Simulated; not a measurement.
This is a known allotrope of Zr, reached from a generated start. Known forms of Zr include space group No. 194.

One starting cell of Zr (a generated cell, Zr placed in the AFLOW prototype A_hR1_166_a (A_i)) was relaxed twice with the program (plane waves, PAW, scalar-relativistic): with r2SCAN at 500 eV and with PBE at 420 eV. The r2SCAN result:

```
Zr
1.0
   -1.79004     1.79004     1.79004
    1.79004    -1.79004     1.79004
    1.79004     1.79004    -1.79004
Zr
1
Direct
  0.00000   0.00000   0.00000
```

```csv
quantity,r2SCAN,PBE
space group,Im-3m,Im-3m
volume (Å³/atom),22.94,…
a (Å),3.580,…
highest phonon at the sampled q (cm⁻¹),175,…
softest mode (cm⁻¹),105i,…
"energy after following the soft phonon mode at (½, 0, 0) (P6₃/mmc), against the parent (eV/atom)",-0.12,…
```

Q: Fill in the PBE column.

A: 
- volume (Å³/atom), PBE: 22.82
- a (Å), PBE: 3.573
- highest phonon at the sampled q (cm⁻¹), PBE: 170
- softest mode (cm⁻¹), PBE: 85i
- energy after following the soft phonon mode at (½, 0, 0) (P6₃/mmc), against the parent (eV/atom), PBE: -0.08

Both levels end in the same structure; PBE's volume is 0.6 % smaller. Neither column is exact.

No spin polarisation in the result.

The run could not lose the symmetry of its start.

The program is a quantum-chemistry and plane-wave code.
